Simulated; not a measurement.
Data:

hypothetical Ni (simple cubic)

```xyz
1
Lattice="2.2891 0.0000 0.0000 0.0000 2.2891 0.0000 0.0000 0.0000 2.2891" Properties=species:S:1:pos:R:3 pbc="T T T"
Ni     0.0000     0.0000     0.0000
```

Equation-of-state scan: isotropic scaling of the cell above, V₀ being its volume. Symmetry pins the atoms to their sites.

These are PBEsol (plane waves to 420 eV, PAW, scalar-relativistic) values and carry that method's errors. k mesh 20×20×20 (Γ-centred), Fermi-Dirac smearing 0.05 eV. E stands for the smeared free energy. Compression counts positive. Ni was placed on the given prototype; in this space group it isn't among the measured cells at hand, so it is a hypothetical phase, unless it forms under other conditions; the measured ambient cells at hand have space group No. 225. Ni was relaxed with its symmetry unable to fall. Relaxed Ni ends ferromagnetic. Other magnetic orders were not checked, so this need not be the ground state. ΔE is measured from the relaxed starting cell.

The scan covers V/V₀ from 0.940 to 1.060 in 13 points.

What is ΔE at V/V₀ = 1.060?

20 meV/atom.

What is ΔE at V/V₀ = 0.940?

25 meV/atom.

What pressure does the cell carry at V/V₀ = 0.940?

11.9 GPa.

(A scan under strain: stresses follow from slopes of the energy per volume, elastic moduli from its curvatures.)
